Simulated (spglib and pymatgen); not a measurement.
**GdN: a form to analyse**

GdN has the cubic space group Fm-3m (No. 225), the rock salt structure, Pearson symbol cF8. Cell: a = 4.9769 Å, b = 4.9769 Å, c = 4.9769 Å, α = 90.00°, β = 90.00°, γ = 90.00°. Gd on 4a has 6 N at 2.488 Å (octahedral). N on 4b is surrounded by 6 Gd at 2.488 Å (octahedral). (Neighbours: up to the widest gap in distance over summed covalent radii, below 1.35, at either atom; cation-cation contacts left out.)

Question: Which lines does a powder of this crystal give with Ag Kα radiation (λ = 0.560885 Å)?

Answer: Simulated powder pattern, Ag Kα, λ = 0.560885 Å (kinematic, ideal powder, no thermal factors, no anomalous dispersion; the 30 strongest lines at most, above 1 %, up to 2θ = 30°):

| 2θ (°) | d (Å) | I/Imax (%) | hkl |
|---|---|---|---|
| 11.20 | 2.873 | 100 | (111) |
| 12.94 | 2.488 | 75 | (200) |
| 18.34 | 1.760 | 57 | (220) |
| 21.54 | 1.501 | 54 | (311) |
| 22.51 | 1.437 | 21 | (222) |
| 26.05 | 1.244 | 9.8 | (400) |
| 28.44 | 1.142 | 23 | (331) |
| 29.19 | 1.113 | 27 | (420) |

The structure is the DFT-relaxed one (GGA, GGA+U or r2SCAN) of Materials Project entry mp-940. Worked out with spglib and pymatgen to 0.01 Å.
